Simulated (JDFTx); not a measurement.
CdAg(100) slab cut from bulk CdAg (space group Pm-3m, indices of the conventional cell, lattice of the Materials Project entry mp-2642, not re-optimised): 5 atoms in 5 planes, a 1x1 cell of 11.24 Å² (|a| = 3.353, |b| = 3.353 Å), 6.9 Å between the outermost planes, Cd outermost, slab composition Cd3Ag2, cell height 22.7 Å, 6×6×1 k mesh, Fermi smearing 0.01 Ha, no spin polarisation. Whether this polymorph is the ambient one wasn't checked.

Profiles through the double layer of this slab, charged, in linear PCM (GLSSA13), water, 1 M KF; PBE, GBRV ultrasoft potentials, plane waves to 20/100 Ha, JDFTx (a modified build). z is the height above the outermost atoms, φ the plane-averaged electrostatic potential energy of an electron (zero in the bulk liquid), ρ_b the bound charge of solvent and ions, s the cavity shape function (0 in the solid, 1 in the liquid).

```csv
z (Å),n (e/Å³),s,φ (eV),ρ_b (10⁻³ e/Å³)
0.95,0.1092,0.00,-2.348,-0.20
1.41,0.0283,0.00,-1.081,-4.63
1.87,0.0079,0.05,-0.175,-11.36
2.34,0.0024,0.53,-0.053,-0.42
2.80,0.0008,0.97,-0.043,0.76
3.26,0.0003,1.00,-0.036,0.27
3.73,0.0001,1.00,-0.031,0.08
4.19,0.0000,1.00,-0.027,0.02
4.65,0.0000,1.00,-0.023,0.00
5.12,0.0000,1.00,-0.020,-0.01
5.58,0.0000,1.00,-0.017,-0.01
6.04,0.0000,1.00,-0.015,-0.01
6.51,0.0000,1.00,-0.013,-0.01
6.97,0.0000,1.00,-0.011,-0.01
7.43,0.0000,1.00,-0.009,-0.01
```

**Question.** Is the electrode positively or negatively charged, and roughly by how much?

**Answer.** Positively: σ = 11.5 μC/cm² per face. The liquid's bound charge is of the opposite sign overall, and far from the surface φ decays with the screening length (3.0 Å).
